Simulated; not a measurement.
A starting guess for ZrGe:

```
CELL_PARAMETERS angstrom
      6.17989     0.00000     0.00000
     -3.08995     5.35194     0.00000
      0.00000     0.00000     4.98664
ATOMIC_POSITIONS crystal
  Zr 0.50000 0.00000 0.00000
  Zr 0.50000 0.50000 0.00000
  Zr 0.00000 0.50000 0.00000
  Ge 0.00000 0.00000 0.00000
  Ge 0.33333 0.66667 0.50000
  Ge 0.66667 0.33333 0.50000
```

### Question
What pressure does DFT-PBEsol with PAW potentials find here?

### Answer
-12.7 GPa.

### Question
Cell and atoms are relaxed under the start's symmetry. What changes?

### Answer
The volume shrinks by 17.3 % and the energy changes by -279 meV/atom; space group P6/mmm. Structure at the end of this first relaxation, on a coarse k-mesh:
```
CELL_PARAMETERS angstrom
      6.19894     0.00000     0.00000
     -3.09947     5.36844     0.00000
      0.00000     0.00000     4.09763
ATOMIC_POSITIONS crystal
  Zr 0.50000 0.00000 0.00000
  Zr 0.50000 0.50000 0.00000
  Zr 0.00000 0.50000 0.00000
  Ge 0.00000 0.00000 0.00000
  Ge 0.33333 0.66667 0.50000
  Ge 0.66667 0.33333 0.50000
```

The cell is a constructed one: a structure type filled with these elements; neither database checked (COD, Materials Project) lists it. Its standing as an ambient phase is unchecked. The cell was relaxed with PBEsol (later HSE06) under the symmetry of its start; its stability against distortions is not shown here. The run is not spin-polarised.

Potentials: the later of the program's two PAW sets.
